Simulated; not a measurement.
SiGe: course of a relaxation

Theory: DFT PBE, scalar-relativistic, plane waves, PAW. Settings: 420 eV cutoff, 12×12×6 k-mesh, Gaussian smearing of 0.02 eV, no spin polarisation.

What was changed in SiC: C → Ge on all its sites, cell and atoms relaxed.

Command:

```bash
dft run input.yaml --threads 1 --pin off --max-ram 2560MiB --backend cpu --events-out ev --progress --plain --runs-dir out
```

Input:

```yaml
crystal:
  lattice:
    - [3.9442265668, 0.0, 0.0]
    - [-1.9721132834, 3.4158004051, 0.0]
    - [0.0, 0.0, 6.5008939286]
  atoms:
    - { symbol: Si, position: [0.3333333333, 0.6666666667, 0.5002788211] }
    - { symbol: Si, position: [0.6666666667, 0.3333333333, 1.0002788211] }
    - { symbol: Ge, position: [0.3333333333, 0.6666666667, 0.8747211789] }
    - { symbol: Ge, position: [0.6666666667, 0.3333333333, 0.3747211789] }
basis:
  ecutwfc: 420
kpoints:
  mp_grid: { grid: [12, 12, 6] }
hamiltonian:
  xc: pbe
scf:
  occupations: { method: gaussian, width: 0.02 }
output:
  forces: true
  stress: true
  eigenvalues: true
relax:
  adjacent_minimum: "off"
  f_tol: 0.01
  max_steps: 60
  cell: { stress_tol: 0.1 }
```

F is the free energy. Steps run on the plane waves of an earlier cell, but the last one, and at times one on the way, on a freshly chosen basis, so a repeated geometry can differ a little in energy.

Steps:

```csv
step,F − F(1) (eV),largest force component (eV/Å),V (Å³/atom),P (GPa)
1,0.0000,0.001,21.896,0.09
2,-0.0001,0.017,21.916,0.01
3,-0.0001,0.003,21.917,0.01
4,-0.0001,0.003,21.917,0.01
```

Relaxed structure:

```cif
data_structure
_symmetry_space_group_name_H-M 'P 1'
_symmetry_Int_Tables_number 1
_cell_length_a 3.9429
_cell_length_b 3.9429
_cell_length_c 6.5117
_cell_angle_alpha 90.000
_cell_angle_beta 90.000
_cell_angle_gamma 120.000
_cell_volume 87.67
loop_
_atom_site_label
_atom_site_type_symbol
_atom_site_fract_x
_atom_site_fract_y
_atom_site_fract_z
_atom_site_occupancy
Si1 Si 0.33333 0.66667 0.50042 1
Si2 Si 0.66667 0.33333 0.00042 1
Ge1 Ge 0.33333 0.66667 0.87458 1
Ge2 Ge 0.66667 0.33333 0.37458 1
```

The structure is hexagonal, space group P6_3mc (No. 186). Conventional cell: a = 3.943 Å, b = 3.943 Å, c = 6.512 Å, α = 90.00°, β = 90.00°, γ = 120.00°. Around Si (site symmetry 3m) lie 4 Ge at 2.42 to 2.44 Å. Around Ge (site symmetry 3m) lie 4 Si at 2.42 to 2.44 Å.

The run converged. Time: 57 s on 1 thread of Intel(R) Xeon(R) Platinum 8259CL CPU @ 2.50GHz (Skylake/Cascade Lake), with other jobs on the host, peak memory 0.47 GiB.